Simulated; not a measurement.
Input:

Input:
```yaml
crystal:
  lattice:
    - [2.9905653421, 0.0, 0.0]
    - [0.0, 2.9905653421, 0.0]
    - [0.0, 0.0, 8.6555394409]
  atoms:
    - { symbol: Ti, position: [0.0, 0.0, 0.7649247178] }
    - { symbol: N, position: [0.5, 0.5, 0.7500599414] }
    - { symbol: Ti, position: [0.5, 0.5, 0.0] }
    - { symbol: N, position: [0.0, 0.0, 0.0] }
    - { symbol: Ti, position: [0.0, 0.0, 0.2350752822] }
    - { symbol: N, position: [0.5, 0.5, 0.2499400586] }
    - { symbol: Mg, position: [0.5, 0.5, 0.5] }
    - { symbol: O, position: [0.0, 0.0, 0.5] }
kpoints:
  mp_grid: { grid: [14, 14, 5] }
  band_path:
    path:
      - [[0.0, 0.0, 0.0], [0.0, 0.5, 0.0], [0.5, 0.5, 0.0], [0.0, 0.0, 0.0], [0.0, 0.0, 0.5], [0.0, 0.5, 0.5], [0.5, 0.5, 0.5], [0.0, 0.0, 0.5]]  # Γ-X-M-Γ-Z-R-A-Z
      - [[0.0, 0.5, 0.0], [0.0, 0.5, 0.5]]  # X-R
      - [[0.5, 0.5, 0.0], [0.5, 0.5, 0.5]]  # M-A
    npoints: 12
basis: { xc_grid: 2 }
hamiltonian:
  xc: pbe
  pseudopotentials: { paw: { folder: ./paw }, kind: paw }
scf:
  n_extra_bands: 16
  convergence: { dr2_threshold: 0.0000000001 }
  occupations: { method: gaussian, width: 0.05 }
checkpoint: { write: metal.run }
output:
  forces: true
  stress: true
  eigenvalues: true
  cutoff_correction: 700 eV
  dos:
    e_range: [-15.0, 12.0]
    de: 0.05
    nscf_kmesh: { grid: [21, 21, 7] }
    projected: { site_lists: { cell: [Mg, N, O, Ti] } }
```

Output (shortened):

```
Pseudopotential: Ti, paw, valence charge 12
Pseudopotential: N, paw, valence charge 5
Pseudopotential: Mg, paw, valence charge 10
Pseudopotential: O, paw, valence charge 6
Functional definition: PBE
Crystal: 8 atoms, lattice volume = 77.411 Å³
Basis set: ecut = 420 eV, 1465 PW (Γ), exchange–correlation on 40×40×120 points (8 copies of the dense FFT grid, shifted against one another)
Bands: 50, of which v1, the nominal top of the filled ones, is band 34 counted from 1 (33 counted from 0)
Symmetry: 16 space group operations
Space group: P4/mmm (ITA 123), of the structure as read, at distance tolerance 4.3e-5 Å
k-points: 108 of 980
SCF iter   1: F=—  HF=-11161.498810 eV  |F-HF|=—  |Δ(HF+E_count)|=         —  Δρ=2.16e-1  dr2=1.44e2  ethr=3.10e-3  ⟨swp⟩=5.7  Hψ=21782  notcnv=0  defer=198
preconditioner: auto → Kerker (q_TF=auto, 2.663 Å⁻¹)
SCF iter   2: F=—  HF=-11157.887132 eV  |F-HF|=—  |Δ(HF+E_count)|=    3.61e0  Δρ=8.91e-2  dr2=3.24e1  ethr=3.10e-3  ⟨swp⟩=2.1  Hψ=7651  notcnv=0  defer=870
SCF iter   3: F=—  HF=-11156.384629 eV  |F-HF|=—  |Δ(HF+E_count)|=    1.50e0  Δρ=4.28e-2  dr2=1.12e1  ethr=3.10e-3  ⟨swp⟩=2.0  Hψ=7243  notcnv=0  defer=858
SCF iter   4: F=—  HF=-11155.667487 eV  |F-HF|=—  |Δ(HF+E_count)|=   7.17e-1  Δρ=3.19e-2  dr2=4.22e0  ethr=3.10e-3  ⟨swp⟩=2.1  Hψ=7189  notcnv=0  defer=833
SCF iter   5: F=—  HF=-11155.383836 eV  |F-HF|=—  |Δ(HF+E_count)|=   2.84e-1  Δρ=2.39e-2  dr2=2.25e0  ethr=3.10e-3  ⟨swp⟩=2.0  Hψ=6456  notcnv=0  defer=835
SCF iter   6: F=—  HF=-11155.144990 eV  |F-HF|=—  |Δ(HF+E_count)|=   2.39e-1  Δρ=1.62e-2  dr2=7.74e-1  ethr=3.10e-3  ⟨swp⟩=1.7  Hψ=5761  notcnv=0  defer=834
SCF iter   7: F=—  HF=-11155.047930 eV  |F-HF|=—  |Δ(HF+E_count)|=   9.71e-2  Δρ=9.34e-3  dr2=2.36e-1  ethr=1.16e-3  ⟨swp⟩=1.6  Hψ=6061  notcnv=0  defer=840
SCF iter   8: F=—  HF=-11155.007199 eV  |F-HF|=—  |Δ(HF+E_count)|=   4.07e-2  Δρ=2.65e-3  dr2=1.90e-2  ethr=3.53e-4  ⟨swp⟩=2.0  Hψ=6740  notcnv=0  defer=849
SCF iter  15: F=-11155.003980 eV  HF=-11155.003980 eV  |F-HF|=3.64e-12  |Δ(HF+E_count)|=  6.18e-11  Δρ=1.03e-7  dr2=7.22e-12  ethr=1.00e-12  ⟨swp⟩=11.7  Hψ=25939  notcnv=0
SCF 1 converged in 15 iterations: F = -11155.003980 eV  dr2 = 7.22e-12
NSCF: frozen V_eff on 111 k-points
NSCF: frozen V_eff on 264 k-points
SCF converged after 15 iterations
Free energy (F): -11155.003980 eV
Harris-Foulkes:  -11155.003980 eV  (|F-HF|=3.64e-12)
Internal energy: -11154.998354 eV  (E = F + TS)
E sigma→0 (E₀):  -11155.001167 eV
Entropy (-TS):   -0.005626 eV (-0.703 meV/atom)
Estimated correction to a cutoff of 700 eV: -0.022899 eV
Fermi energy:    15.259403 eV
--- Per-component energies (eV) ---
  E_band       = -598.451693
  E_kinetic    = 1474.434196
  E_local      = -4327.303374  (includes V_loc(G=0)·N_el)
  E_nonlocal   = 530.633129
  E_hartree    = 1592.261874
  E_xc         = -632.014395
  E_vxc        = -797.795274  (∫ρ·V_xc dr)
  E_paw        = -3971.026627  (= ΣΔE_a)
  E_vpaw       = -662.947074  (= ΣTr[D̂ρ^β])
  E_aug_tail   = 0.002930  (compensation charges beyond the density's cutoff)
  E_ewald      = -5821.986086
  E_smearing   = -0.005626  (= −TS)
  E_closure    = 0.000000  (closes the sum)
  Σ components = -11155.003980   (vs F -11155.003980, Δ=0.00e0)
  [band-id]    e_kinetic+e_local+e_nonlocal+2·e_hartree+e_vxc+e_vpaw+e_augmentation_tail = -598.451720   (vs E_band -598.451693, Δ=-2.65e-5)
--- Forces (eV/Å), atoms counted from 1 ---
  atom   1  Ti     0.00000000     0.00000000     0.00012359
  atom   2  N      0.00000000     0.00000000     0.00001657
  atom   3  Ti     0.00000000     0.00000000     0.00000000
  atom   4  N      0.00000000     0.00000000     0.00000000
  atom   5  Ti     0.00000000     0.00000000    -0.00012359
  atom   6  N      0.00000000     0.00000000    -0.00001657
  atom   7  Mg     0.00000000     0.00000000     0.00000000
  atom   8  O      0.00000000     0.00000000     0.00000000
  max |Σ_I F_I| component: 0.0 eV/Å
--- Stress (GPa, compression-positive) ---
       -0.000361       0.000000       0.000000
        0.000000      -0.000361       0.000000
        0.000000       0.000000      -0.002876
  P = ⅓ Tr σ = -0.0012 GPa (-0.012 kbar)
--- Band table (eV; the first three rows and the last of 108) ---
  k-point 0: bands = ["-60.2468", "-42.5925", "-42.5782", "-42.3356", "-27.0179", "-26.9858", "-26.9858", "-19.0526", "-18.9713", "-18.7429", "-18.7429", "-18.6949", "-18.6949", "-18.5137", "-18.5137", "-18.5122", "-4.4788", "-1.4992", "-0.5553", "-0.4237", …
  k-point 1: bands = ["-60.2468", "-42.5925", "-42.5782", "-42.3356", "-27.0179", "-26.9858", "-26.9858", "-19.0545", "-18.9688", "-18.7429", "-18.7429", "-18.6949", "-18.6949", "-18.5137", "-18.5137", "-18.5128", "-4.4755", "-1.5202", "-0.5324", "-0.4281", …
  k-point 2: bands = ["-60.2468", "-42.5925", "-42.5782", "-42.3356", "-27.0179", "-26.9858", "-26.9858", "-19.0575", "-18.9651", "-18.7429", "-18.7429", "-18.6949", "-18.6949", "-18.5137", "-18.5137", "-18.5137", "-4.4701", "-1.5527", "-0.4888", "-0.4433", …
  k-point 107: bands = ["-60.2414", "-42.5127", "-42.5124", "-42.2811", "-27.0205", "-27.0205", "-27.0103", "-19.0648", "-19.0648", "-18.9661", "-18.9661", "-18.8990", "-18.8846", "-18.7454", "-18.7454", "-18.5538", "-3.6355", "-0.5624", "0.0341", "0.2228", …
```

Cost: roughly 110 core-seconds on shared cores.

The start of the workflow was typed in or built on a structure type; neither database checked (COD, Materials Project) lists it. Its standing as an ambient phase is unchecked. Symmetry was held in the PBE relaxation; whether a distortion lowers the energy is not shown. No spin polarisation was allowed. Without spin polarisation and U, an open-shell compound can come out a false metal.

Potentials: the earlier of the program's two PAW sets.

The program is a plane-wave DFT code.
